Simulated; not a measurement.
## fluorite-structured CmSb2

Level of theory: DFT, PBEsol, scalar-relativistic, collinear spin; plane waves to 420 eV with PAW datasets, Γ-centred 8×8×8 mesh, 0.05 eV Gaussian smearing. The datasets are the program's generated set soft_2.

```
Cm Sb
1.0
     0.00000    3.59537    3.59537
     3.59537    0.00000    3.59537
     3.59537    3.59537    0.00000
Cm Sb
1 2
Cartesian
  0.0000 0.0000 0.0000
  1.7977 1.7977 1.7977
  5.3931 5.3931 5.3931
```

The structure was built from a prototype; whether the compound forms in it isn't claimed.

Magnetic state: ferromagnetic, site spin moments Cm 6.56 μB.

The run above is the reference. The same cell was run again with other input settings; several of them aren't fit for production, so the rows show the settings' effect and aren't properties of the material.

```tsv
keys changed	outcome	ΔE (meV/atom)	P (GPa)	gap on the mesh (eV)	cell moment (μB)	largest force component (eV/Å)	SCF iterations	rough core-seconds	new warnings
none (reference)	converged	0.0	0.0	metal	6.67	0.000	–	–	–
scf.occupations.method: "gaussian" → "fermi_dirac"; scf.occupations.width: 0.05 → 0.025; scf.convergence.dr2_threshold: 1e-11	converged	0.0	0.0	metal	6.67	0.000	15	30	given moment on shells
```

ΔE is the energy with the smearing extrapolated to zero. It is left out where the change alters the Hamiltonian or the spin treatment. The varied runs start from atomic densities (corrected by the program's trained start where that serves), with the default search for lower states unless a row changes it, while the reference went on from a saved state, so a magnet may end in another state whatever the setting.

**Question.** What happens with these changes: scf.occupations.method: "gaussian" → "cold"; scf.occupations.width: 0.05 → 0.3?

**Answer.** outcome converged, ΔE (meV/atom) 1.2, P (GPa) 0.0, gap on the mesh (eV) metal, cell moment (μB) 6.65, largest force component (eV/Å) 0.000, SCF iterations 13, rough core-seconds 29, new warnings given moment on shells; stability check not made.

2 further runs (cut off, refused for memory, with changed atoms or starts, or in doubt) are left out.

Of the reference: Without a U the 5f levels of Cm lie too near the Fermi level, so their share of the states there, and what hangs on it, is overstated. Spin–orbit coupling, which matters for such heavy elements, is left out. Site moments are of spin, integrated over atomic spheres. Only parallel moments were tried, so the real magnetic order may be another.

Hardware for the timed runs behind this: 4 threads of Arm Neoverse N1. The hosts were shared, and the program was a development build.
